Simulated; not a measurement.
Task: Monolayer ScN$_{4}$Si$_{2}$ (MA2Z4 (octahedral core, outer Z over the far inner Z)-type, P-3m1 in the vacuum cell, 7 atoms) is relaxed with the unnamed program at the PBE level (PAW). What in-plane lattice and thickness result?

Result: a = 2.987 Å; 7.06 Å between the outermost nuclei.

Electronic character: metallic. Work function: 6.95 eV. Highest zone-centre frequency: 891 cm^-1. Dynamical stability at Γ: no clearly imaginary mode.

The layer was typed in or built on a layer type; whether it exists free-standing was not checked. The PBE relaxation kept the symmetry of its start. The workflow began spin-polarised and lost its moments. The cell computed holds one Sc atom, so no antiferromagnetic order among Sc atoms was within reach. As this level gives no gap, phonon frequencies hold no LO–TO term and depend on the k-mesh and smearing (Fermi–Dirac, 0.1 eV here).

Potentials: the later of the program's two PAW sets.
